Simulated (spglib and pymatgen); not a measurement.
# MoS₂ structure problem

```yaml
crystal:
  lattice:
    - [3.18372, 0.00000, 0.00000]
    - [-1.59186, 2.75718, 0.00000]
    - [0.00000, 0.00000, 34.47924]
  atoms:
    - { symbol: Mo, position: [0.66667, 0.33333, 0.90644] }
    - { symbol: Mo, position: [0.33333, 0.66667, 0.09356] }
    - { symbol: Mo, position: [0.66667, 0.33333, 0.27910] }
    - { symbol: Mo, position: [0.33333, 0.66667, 0.72090] }
    - { symbol: S, position: [0.33333, 0.66667, 0.95145] }
    - { symbol: S, position: [0.66667, 0.33333, 0.04855] }
    - { symbol: S, position: [0.33333, 0.66667, 0.32409] }
    - { symbol: S, position: [0.66667, 0.33333, 0.67591] }
    - { symbol: S, position: [0.66667, 0.33333, 0.76591] }
    - { symbol: S, position: [0.33333, 0.66667, 0.23409] }
    - { symbol: S, position: [0.66667, 0.33333, 0.13857] }
    - { symbol: S, position: [0.33333, 0.66667, 0.86143] }
```

Problem. Convert this structure to an XYZ file.

Solution. 
```xyz
12
Lattice="3.1837 0.0000 0.0000 -1.5919 2.7572 0.0000 0.0000 0.0000 34.4792" Properties=species:S:1:pos:R:3 pbc="T T T"
Mo     1.5919     0.9191    31.2534
Mo     0.0000     1.8381     3.2259
Mo     1.5919     0.9191     9.6232
Mo     0.0000     1.8381    24.8561
S      0.0000     1.8381    32.8053
S      1.5919     0.9191     1.6740
S      0.0000     1.8381    11.1744
S      1.5919     0.9191    23.3049
S      1.5919     0.9191    26.4080
S      0.0000     1.8381     8.0712
S      1.5919     0.9191     4.7778
S      0.0000     1.8381    29.7015
```

Structure: Materials Project mp-1027525, relaxed with DFT. Analysis: spglib and pymatgen, 0.01 Å.
